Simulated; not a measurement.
Level of theory: DFT, PBE, scalar-relativistic, collinear spin; plane waves to 420 eV with PAW datasets, 8×8×4 k-mesh, Gaussian smearing of 0.05 eV; PAW files: the program's generated set soft_2.

A compound XSb has these computed properties.

```json
{
 "Space group": "P4_2/mmc (No. 131)",
 "Conventional cell": "a = 3.872 Å, b = 3.872 Å, c = 9.404 Å, α = 90.00°, β = 90.00°, γ = 90.00°",
 "Volume": "35.25 Å³/atom",
 "Band gap": "zero (metallic)",
 "Density of states at the Fermi level": "about 3 states/(eV·atom)",
 "Magnetic state": "antiferromagnetic",
 "Site spin moments": "X 0.82, -0.82 μB",
 "Spin moment of the cell": "0.00 μB",
 "Bader charges": "X 1.02; Sb -1.02 e",
 "f electrons (orthogonalised atomic orbitals)": "X 1.63",
 "Formation energy from the elements (0 K, uncorrected)": "0.55 eV/atom (unstable against the elements)"
}
```

Sites: X on 2c, Sb on 2e.

Task: Which element is X?
A. Pa
B. At
C. Ra
D. Th

Result: A. X is Pa, so the compound is PaSb.

This is a trial structure: such lanthanide and actinide compounds mostly take the rock-salt structure.

For elements this heavy, spin–orbit coupling would shift levels and gaps; it isn't included here. The run wasn't fully tested for a lower electronic state. Site moments are of spin, integrated over atomic spheres.

Time and hardware: the run behind this (4 atoms in its input, 3 SCF iterations) needed 1.9 min on 2 threads of Arm Neoverse V2, with a peak memory of 1.8 GiB. Command: `dft run input.yaml --threads 2 --pin off --max-ram 3072MiB --backend cpu --events-out ev --progress --plain --runs-dir out`. The host was shared, and the program was a development build.
